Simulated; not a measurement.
## Pressure against volume in NaTaO

It was reached by relaxing an invented guess, and it needn't be the stable form of this composition.

All numbers below come from DFT PBE, scalar-relativistic, plane waves, PAW. The final run on the 6-atom cell used 420 eV, a Γ-centred 12×12×12 mesh, 0.10 eV smearing and no spin polarisation.

```cif
data_structure
_symmetry_space_group_name_H-M 'R-3m:H'
_symmetry_Int_Tables_number 166
_cell_length_a 3.0259
_cell_length_b 3.0259
_cell_length_c 34.2453
_cell_angle_alpha 90.000
_cell_angle_beta 90.000
_cell_angle_gamma 120.000
_cell_volume 271.55
loop_
_atom_site_label
_atom_site_type_symbol
_atom_site_symmetry_multiplicity
_atom_site_Wyckoff_symbol
_atom_site_fract_x
_atom_site_fract_y
_atom_site_fract_z
_atom_site_occupancy
Na1 Na 6 c 0.00000 0.00000 0.71283 1
Ta1 Ta 6 c 0.00000 0.00000 0.86868 1
O1 O 6 c 0.66667 0.33333 0.90639 1
```

The cell was set to several volumes, with shape and atoms relaxed at each where symmetry leaves them free. Pressure is positive in compression, and energies count from the lowest row. No row has a gap on its mesh.

| row | V (Å³/atom) | P (GPa) | ΔE (meV/atom) |
| --- | --- | --- | --- |
| 1 | 13.276 | 14.48 | 72.3 |
| 2 | 13.728 | 9.87 | 38.1 |
| 3 | 14.181 | ? | ? |
| 4 | 14.633 | 2.73 | 3.7 |
| 5 | 15.086 | 0.00 | 0.0 |
| 6 | 15.539 | -2.24 | 3.3 |
| 7 | 15.991 | -4.05 | 12.3 |
| 8 | 16.595 | -5.59 | 31.2 |

Question: Find B = −V·ΔP/ΔV from rows 4 and 6 and from rows 1 and 2, and from the two its slope B′ and its value B0 at zero pressure.

Answer: Rows 4 and 6 give −(14.633 + 15.539)/2 × (-2.24 − (2.73))/(15.539 − 14.633) = 82.8 GPa at a mean pressure of 0.24 GPa. Rows 1 and 2 give −(13.276 + 13.728)/2 × (9.87 − (14.48))/(13.728 − 13.276) = 137.7 GPa at a mean pressure of 12.18 GPa. So B′ = (137.7 − 82.8)/(12.18 − (0.24)) = 4.60 and B0 = 82.8 − 4.60 × (0.24) = 81.7 GPa. A third-order Birch–Murnaghan fit to all the energies gives B0 = 81.3 GPa and B′ = 5.3.

Question: Estimate the pressure and energy of row 3.

Answer: From row 5, V0 = 15.086 × (1 + (0.00)/81.7) = 15.086 Å³/atom. Murnaghan's form P = (B0/B′)·[(V0/V)^B′ − 1] gives (81.7/4.60) × [(15.086/14.181)^4.60 − 1] = 5.85 GPa; the computed pressure is 5.98 GPa, so the estimate is off by -0.13 GPa. The work of compression from row 4, with the mean of the two pressures, gives ΔE = 3.7 + (5.85 + 2.73)/2 × (14.633 − 14.181)/160.2 × 1000 = 15.8 meV/atom (1 eV/Å³ = 160.2 GPa); the computed value is 15.9 meV/atom.

These runs have no spin–orbit coupling, which can matter for Ta. All volumes keep the k mesh of the relaxed cell. A structure relaxed within its symmetry needn't be a true minimum.

Time and hardware: 9 of the runs behind this (inputs of 6 atoms; 1 unconverged or failed) lasted 89 s to 4.9 min of wall time each (median 3.6 min), on one thread of Arm Neoverse V1. For example: PBE cell relaxation, 3.5 min; PBE fixed-volume relaxation (7 runs), 3 to 4.9 min each. Launch command: `dft run input.yaml --threads 1 --pin off --max-ram 2560MiB --backend cpu --events-out ev --progress --plain --runs-dir out`. This isn't a like-for-like benchmark. The hosts were shared with other jobs. The program was a development build.
